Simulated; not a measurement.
Settings compared: LuFe2Si2

input.yaml:

```yaml
crystal:
  lattice:
    - [0.0, 3.843678, 0.0]
    - [3.843678, 0.0, 0.0]
    - [1.921839, 1.921839, -5.101469]
  atoms:
    - { symbol: Fe, position: [0.75, 0.25, 0.5] }
    - { symbol: Fe, position: [0.25, 0.75, 0.5] }
    - { symbol: Lu, position: [0.0, 0.0, 0.0] }
    - { symbol: Si, position: [0.375, 0.375, 0.25] }
    - { symbol: Si, position: [0.625, 0.625, 0.75] }
  symmetry: { tolerance: 0.0003 }
kpoints:
  mp_grid: { grid: [5, 5, 5], shift: [0, 0, 0] }
magnetization:
  spin_polarized: false
scf:
  occupations: { method: fermi_dirac, width: 0.0317 }
hamiltonian:
  pseudopotentials: { kind: paw }
  xc: r2scan
basis:
  ecutwfc: 500
output:
  forces: true
  stress: true
  eigenvalues: true
  write_density: true
  write_potential: true
  elf: true
  volumetric_format: npy
```

The command:

```bash
dft run input.yaml --threads 1 --pin off --max-ram 2560MiB --backend cpu --events-out ev --progress --plain --runs-dir out
```

Origin of the cell: a known structure type with other elements, at an estimated volume, so it need not be a known compound.

Output of this run (shortened):

```
Pseudopotentials: kind: paw
Pseudopotential: Fe, paw, valence charge 16, recommended cutoff 500 eV (meta_gga), Fe.paw
Pseudopotential: Lu, paw, valence charge 25, recommended cutoff 500 eV (meta_gga), Lu.paw
Pseudopotential: Si, paw, valence charge 4, recommended cutoff 500 eV (meta_gga), Si.paw
Functional definition: r2SCAN
  exchange = r2scan_x(k0 = k0, k1 = k1, a1 = a1)
  correlation = r2scan_c
Crystal: 5 atoms, lattice volume = 75.368 Å³
Basis set: ecut = 500 eV, 1943 PW (Γ), exchange–correlation on 120×120×180 points (64 copies of the dense FFT grid, shifted against one another)
Bands: 39, of which v1, the nominal top of the filled ones, is band 33 counted from 1 (32 counted from 0)
Symmetry: 16 space group operations
[… 11 lines left out …]
Initial density: superposition of atomic densities (neutral atoms: chi_scale 0, normalization atom), corrected by the library's trained network
Functional: x = r2scan, c = r2scan; τ floored in thin density (d = 2e-4 eV/Å³)
SCF iter   1: F=—  HF=-24995.534966 eV  Δρ=1.08e-2  dr2=1.05e-1  dr2_τ=1.30e-1
SCF iter   2: F=—  HF=-24995.647561 eV  Δρ=6.42e-3  dr2=2.15e-2  dr2_τ=3.55e-3  defer=22
SCF iter   3: F=—  HF=-24995.633926 eV  Δρ=4.38e-3  dr2=2.04e-2  dr2_τ=2.31e-4  defer=21
SCF iter   4: F=—  HF=-24995.636321 eV  Δρ=7.64e-3  dr2=3.76e-2  dr2_τ=4.91e-4  defer=21
SCF iter   5: F=—  HF=-24995.633161 eV  Δρ=3.14e-3  dr2=5.51e-3  dr2_τ=1.29e-4  defer=21
SCF iter   6: F=—  HF=-24995.632811 eV  Δρ=6.21e-4  dr2=3.85e-4  dr2_τ=5.29e-6  defer=21
SCF iter   7: F=—  HF=-24995.632801 eV  Δρ=5.35e-4  dr2=2.21e-4  dr2_τ=2.33e-6  defer=21
SCF iter   8: F=—  HF=-24995.632790 eV  Δρ=1.73e-4  dr2=2.19e-5  dr2_τ=2.77e-7  defer=21
SCF iter   9: F=—  HF=-24995.632812 eV  Δρ=3.12e-5  dr2=5.51e-7  dr2_τ=1.96e-8  defer=21
SCF iter  10: F=-24995.632812 eV  HF=-24995.632812 eV  Δρ=7.44e-6  dr2=2.41e-8  dr2_τ=6.15e-10
SCF 1 converged in 10 iterations: F = -24995.632812 eV  dr2 = 2.41e-8
SCF converged after 10 iterations
Free energy (F): -24995.632812 eV
Harris-Foulkes:  -24995.632812 eV  (|F-HF|=2.11e-8)
Internal energy: -24995.615614 eV  (E = F + TS)
E sigma→0 (E₀):  -24995.624213 eV
Entropy (-TS):   -0.017198 eV (-3.440 meV/atom)
Fermi energy:    14.494513 eV
--- Per-component energies (eV) ---
  E_band       = -500.220284
  E_kinetic    = 1214.065601
  E_local      = -12185.039895  (includes V_loc(G=0)·N_el)
  E_nonlocal   = 1051.891264
  E_hartree    = 5192.540191
  E_xc         = -548.660897
  E_vxc        = -735.403716  (∫ρ·V_xc dr)
  E_paw        = -11173.673560  (= ΣΔE_a)
  E_vpaw       = -275.645052  (= ΣTr[D̂ρ^β])
  E_aug_tail   = 0.000569  (compensation charges beyond the density's cutoff)
  E_vtau       = 44.825970  (kinetic-family band-sum trace: ∫τ·v_τ [+ j·A + Jᵃ·Aᵃ] dr)
  E_ewald      = -8546.684593
  E_core_change = -0.054293  (= ΣΔE_core)
  E_smearing   = -0.017198  (= −TS)
  Σ components = -24995.632812   (vs F -24995.632812, Δ=0.00e0)
--- Forces (eV/Å), atoms counted from 1 ---
  atom   1  Fe    -0.000000     0.000000    -0.000000
  atom   2  Fe     0.000000     0.000000     0.000000
  atom   3  Lu     0.000000     0.000000     0.000000
  atom   4  Si     0.000000     0.000000    -0.931682
  atom   5  Si    -0.000000     0.000000     0.931682
  max |Σ_I F_I| component: 3.47e-18 eV/Å
--- Stress (GPa, compression-positive) ---
       -6.175793      -0.000000       0.000000
       -0.000000      -6.175793      -0.000000
        0.000000      -0.000000     -16.946726
  P = ⅓ Tr σ = -9.7661 GPa (-97.661 kbar)
```

The same input was run again with these changes:

1. `scf.mixing.algorithm` default → broyden; `scf.mixing.beta` default → 0.9
2. `basis.xc_grid` default → 2; `scf.algorithm` default → direct_min
3. `hamiltonian.hubbard` default → { sites: [{ species: Fe, l: d, u_eff: 2.0 }], double_counting: fll }; `hamiltonian.dispersion` default → d4
4. `scf.initial_density.chi_scale` default → 0.3

```csv
run,end,SCF iterations,P (GPa),max force component (eV/Å),moment (μB),ΔE(σ→0) (meV/atom)
base,converged,10,-9.77,0.932,–,0
1,converged,11,-9.77,0.932,–,0.00
2,converged,8,-9.77,0.932,–,0.01
3,converged,13,-11.04,1.112,–,–
4,converged,15,-9.77,0.932,–,0.00
```

Energies are compared only where functional, datasets, charge and starting cell are the same.

Caveats of the base run: no spin polarisation, so a magnetic state may lie lower; no spin-orbit coupling, though heavy elements are present; the k mesh is coarse if the cell is a metal.

Time of the base run: 15 s on 1 thread of Arm Neoverse V1 (shared host), peak memory 0.55 GiB, from the program's own first density.
